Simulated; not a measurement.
W₂ZrC₂O₂:
```yaml
crystal:
  lattice:
    - [3.02272, 0.00000, 0.00000]
    - [-1.51136, 2.61775, 0.00000]
    - [0.00000, 0.00000, 42.00000]
  atoms:
    - { symbol: O, position: [0.66667, 0.33333, 0.40675] }
    - { symbol: W, position: [0.33333, 0.66667, 0.43521] }
    - { symbol: C, position: [0.66667, 0.33333, 0.46520] }
    - { symbol: Zr, position: [0.00000, 0.00000, 0.50000] }
    - { symbol: C, position: [0.33333, 0.66667, 0.53480] }
    - { symbol: W, position: [0.66667, 0.33333, 0.56479] }
    - { symbol: O, position: [0.33333, 0.66667, 0.59325] }
```
Free-standing layer in the xy plane with vacuum along z and no interaction between images.

Relaxed with PBE.

**Question.** All from plane-wave PAW PBE, unless another level is named. Give the highest zone-centre frequency.

**Answer.** 762 cm⁻¹.

**Question.** Give the dynamical stability at Γ.

**Answer.** no clearly imaginary mode.

Space group P-3m1 (ordered double-metal MXene-type). The layer was typed in or built on a layer type; whether it exists free-standing was not checked. Symmetry was held in the PBE relaxation. The run is not spin-polarised. No Hubbard U is applied. A small band overlap can be real or an error of a semilocal functional. As this level gives no gap, phonon frequencies hold no LO–TO term and depend on the k-mesh and smearing (Fermi–Dirac, 0.1 eV here). Scalar-relativistic: spin–orbit coupling is off unless named, which matters more the heavier the elements.

Potentials: the later of the program's two PAW sets.
